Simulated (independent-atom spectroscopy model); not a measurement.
X-ray reflectivity of Al / NiO / Si

Simulated: specular X-ray reflectivity by Parratt recursion with Névot-Croce roughness and Henke factors; no beam divergence or background; θ is the grazing angle of incidence, not 2θ. Photon energy 8047.8 eV; layers from the top.

```
layer  density (g/cm³)  thickness (nm)  roughness of its top (nm)
   Al             2.35             6.2                       0.66
  NiO             5.69            8.77                       0.36
   Si             2.33       substrate                       0.91
```

```tsv
θ (°)	log₁₀ R
0.1	-0.01
0.15	-0.01
0.2	-0.02
0.25	-0.08
0.3	-0.26
0.35	-0.65
0.4	-1.21
0.45	-1.63
0.5	-1.89
0.55	-2.27
0.6	-2.92
0.65	-2.94
0.7	-2.57
0.75	-2.47
0.8	-2.56
0.85	-2.80
0.9	-3.22
0.95	-3.87
1	-4.94
1.05	-5.44
1.1	-5.34
1.15	-4.80
1.2	-4.28
1.25	-4.01
1.3	-3.92
1.35	-3.95
1.4	-4.07
1.45	-4.26
1.5	-4.46
1.55	-4.61
1.6	-4.72
1.65	-4.84
1.7	-4.99
1.75	-5.14
1.8	-5.24
1.85	-5.27
1.9	-5.27
1.95	-5.27
2	-5.28
2.05	-5.30
2.1	-5.32
2.15	-5.37
2.2	-5.44
2.25	-5.53
2.3	-5.65
2.35	-5.79
2.4	-5.91
2.45	-6.02
2.5	-6.09
2.55	-6.13
2.6	-6.16
2.65	-6.18
2.7	-6.20
2.75	-6.24
2.8	-6.29
2.85	-6.35
2.9	-6.43
2.95	-6.51
3	-6.59
3.05	-6.67
```

The reflectivity stays below one half from 0.35° on. Away from its ends the grid shows 2 minima deeper than 0.02 in log₁₀ R, and log₁₀ R is -6.7 at 3.05°.
